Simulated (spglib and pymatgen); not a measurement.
The cell below is in an arbitrary setting: basis, origin, orientation and order of atoms are not standard.

```yaml
crystal:
  lattice:
    - [-3.60833, 3.74763, -5.87534]
    - [2.45762, 1.83006, 1.81945]
    - [5.48812, 5.53399, -5.99951]
  atoms:
    - { symbol: Ca, position: [0.11820, 0.01907, 0.29800] }
    - { symbol: Ca, position: [0.39262, 0.29163, 0.79986] }
    - { symbol: Ca, position: [0.89448, 0.29535, 0.79800] }
    - { symbol: Ca, position: [0.61634, 0.01535, 0.29986] }
    - { symbol: F, position: [0.03840, 0.54485, 0.19242] }
    - { symbol: F, position: [0.18544, 0.19189, 0.69242] }
    - { symbol: F, position: [0.56825, 0.19677, 0.07035] }
    - { symbol: F, position: [0.94257, 0.11393, 0.02751] }
    - { symbol: F, position: [0.89973, 0.02825, 0.57035] }
    - { symbol: F, position: [0.61109, 0.28245, 0.52751] }
    - { symbol: F, position: [0.32538, 0.11881, 0.40544] }
    - { symbol: F, position: [0.47242, 0.76585, 0.90544] }
```

Determine the space group and list the independent atoms.

Orthorhombic, point group mmm, Pearson symbol oP12; the primitive cell holds 12 atoms. Sites, in one of the equivalent choices of origin:

Space group Pnma (No. 62); a = 5.9291 Å, b = 3.5636 Å, c = 6.9918 Å, α = β = γ = 90.00°

```tsv
atom	site	symmetry	x	y	z
Ca	4c	.m.	0.2491	0.2500	0.8881
F	4c	.m.	0.4786	0.2500	0.1657
F	4c	.m.	0.1435	0.7500	0.0735
```

Coordinates from mp-10464 of the Materials Project (computed, not measured). Analysis: spglib and pymatgen, 0.01 Å.
